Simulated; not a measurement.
A starting guess for HfC:

```
CELL_PARAMETERS angstrom
      3.13691     0.00000     0.00000
      0.00000     3.13691     0.00000
      0.00000     0.00000     3.13691
ATOMIC_POSITIONS crystal
  Hf 0.00000 0.00000 0.00000
  C  0.50000 0.50000 0.50000
```

What pressure does the unnamed program at the PBEsol level (PAW) find here?

-33.8 GPa.

Cell and atoms are relaxed under the start's symmetry. What changes?

The volume shrinks by 23.7 % and the energy changes by -489 meV/atom; space group Pm-3m. Structure at the end of this first relaxation, on a coarse k-mesh:
```
CELL_PARAMETERS angstrom
      2.86682     0.00000     0.00000
      0.00000     2.86682     0.00000
      0.00000     0.00000     2.86682
ATOMIC_POSITIONS crystal
  Hf 0.00000 0.00000 0.00000
  C  0.50000 0.50000 0.50000
```

A made-up cell: these elements were put on the sites of a structure type; neither database checked (COD, Materials Project) lists it. It is not the phase usual at ambient conditions (space group No. 225). The PBEsol relaxation kept the symmetry of its start. At this level the phase is mechanically unstable. The run is not spin-polarised. Scalar-relativistic: spin–orbit coupling is off unless named, which matters more the heavier the elements.

Potentials: the earlier of the program's two PAW sets. The files were generated under PBE; for other functionals the program regenerates the frozen cores, and for LDA and PBEsol the local potential too.
